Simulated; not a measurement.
# Does relaxation matter for the field gradients of SiC with Sn replacing C?

Start: a supercell of SiC (zinc blende type, F-43m) built from an entry of the Crystallography Open Database (COD), with all atoms left at the host's positions.

```cif
data_Si27SnC26
_symmetry_space_group_name_H-M 'F-43m'
_symmetry_Int_Tables_number 216
_cell_length_a 13.0740
_cell_length_b 13.0740
_cell_length_c 13.0740
_cell_angle_alpha 90.000
_cell_angle_beta 90.000
_cell_angle_gamma 90.000
loop_
_atom_site_label
_atom_site_type_symbol
_atom_site_symmetry_multiplicity
_atom_site_Wyckoff_symbol
_atom_site_fract_x
_atom_site_fract_y
_atom_site_fract_z
Si1 Si 16 e 0.4167 0.0833 0.4167
Si3 Si 24 g 0.7500 0.0833 0.7500
Si5 Si 48 h 0.7500 0.9167 0.5833
Si14 Si 4 d 0.7500 0.7500 0.7500
Si18 Si 16 e 0.0833 0.5833 0.9167
Sn Sn 4 a 0.5000 0.0000 0.5000
C29 C 48 h 0.6667 0.0000 0.6667
C32 C 16 e 0.8333 0.8333 0.6667
C36 C 16 e 0.1667 0.6667 0.8333
C42 C 24 f 0.0000 0.6667 0.0000
```

One atom of each set is listed; the run and its k-mesh use a cell of 54 atoms with edges of 9.24, 9.24, 9.24 Å.

All values are calculated (DFT, PBE, plane waves and PAW, scalar-relativistic, 420 eV cutoff, Γ-centred 3×3×3 k-points, Fermi–Dirac smearing 0.01 eV), not measured.

The largest force at the start is 19 eV/Å. Relaxing the ions at fixed cell moves them by 0.379 Å at most (atom 2, Si) and 0.109 Å rms.

```csv
site,moved (Å),first shell before,first shell after,V_zz before (10²¹ V/m²),η before
Si1,0.379,"1 Sn at 1.89 Å, 3 C at 1.89 Å","3 C at 1.86 Å, 1 Sn at 2.27 Å",-4.97,0.00
Si3,0.008,4 C at 1.89 Å,4 C at 1.83–1.89 Å,-0.16,0.12
Si5,0.005,4 C at 1.89 Å,4 C at 1.88–1.89 Å,-0.068,0.43
Si18,0.002,4 C at 1.89 Å,4 C at 1.89 Å,-0.043,0.00
Sn,0.000,4 Si at 1.89 Å,4 Si at 2.27 Å,0.00,–
C29,0.072,4 Si at 1.89 Å,4 Si at 1.83–1.88 Å,-0.14,0.70
C32,0.002,4 Si at 1.89 Å,4 Si at 1.88 Å,-0.021,0.00
C36,0.001,4 Si at 1.89 Å,4 Si at 1.89 Å,-0.012,0.00
C42,0.001,4 Si at 1.89 Å,4 Si at 1.89 Å,-0.013,0.67
```

(1) How do the gradients change?

Results:

(1) 

```json
{"site": "Si1", "V_zz after": "-1.88", "η after": "0.00", "change of V_zz": "+3.09"}
{"site": "Si3", "V_zz after": "1.25", "η after": "0.93", "change of V_zz": "–"}
{"site": "Si5", "V_zz after": "-0.27", "η after": "0.82", "change of V_zz": "–"}
{"site": "Si18", "V_zz after": "-0.10", "η after": "0.00", "change of V_zz": "-0.06"}
{"site": "Sn", "V_zz after": "0.00", "η after": "–", "change of V_zz": "0.00"}
{"site": "C29", "V_zz after": "-1.19", "η after": "0.61", "change of V_zz": "-1.05"}
{"site": "C32", "V_zz after": "0.047", "η after": "0.00", "change of V_zz": "+0.07"}
{"site": "C36", "V_zz after": "-0.073", "η after": "0.00", "change of V_zz": "-0.06"}
{"site": "C42", "V_zz after": "0.045", "η after": "0.27", "change of V_zz": "–"}
```

The largest change of V_zz along a kept axis is on Si1, from -4.97 to -1.88. Small gradients that grow severalfold: Si3 (-0.16 to 1.25), C29 (-0.14 to -1.19). In per cent, |V_zz| changes by -62 on Si (all sites that start above 2). On C29 V_xx and V_yy change places (or their axes turn by over 50°), so the two values of η hide a larger change. V_zz changes sign on C32 (same axis). On Si3, Si5, C42 the largest principal value lies along another axis in the second run, so the two V_zz can't be compared directly. Other sites without a gradient aren't listed. The electronic state changes along with the positions (the gap closes), so the changes aren't those of geometry alone.

The defect repeats with the cell of 54 atoms, so it feels its images: sites between two images don't show the values beside a lone defect, and zeros or small values of η there can come from the images' arrangement. Without spin–orbit coupling (the program notes it for Sn) the gradients can shift by some per cent, and by up to a factor of two, as the program warns.
Before: The cell keeps the host's lattice, where the PBE pressure is 19 GPa. The neighbours have not yet relaxed around the defect (largest force 19 eV/Å), so the values at and beside it are those of a strained start, not of the defect in a real crystal.
After: The run isn't spin-polarised, and a state with spin may lie lower. The relaxation keeps the site symmetry -43m of the start, so the impurity can't leave its site; a distortion that would localise the partly filled state isn't explored. The defect cell has no gap above 0.1 eV on its mesh, so the values can hang on the smearing and the k-mesh. The cell keeps the host's lattice, where the PBE pressure is 13 GPa.

Time and hardware: of two timed runs behind this (inputs of 54 atoms), the shorter needed 89 s of wall time and the longer 4 min, on one thread of Arm Neoverse V1. Launch command: `dft run input.yaml --threads 1 --pin off --max-ram 3072MiB --backend cpu --events-out ev --progress --plain --runs-dir out`. The machines were shared with other jobs. The program was a development build.
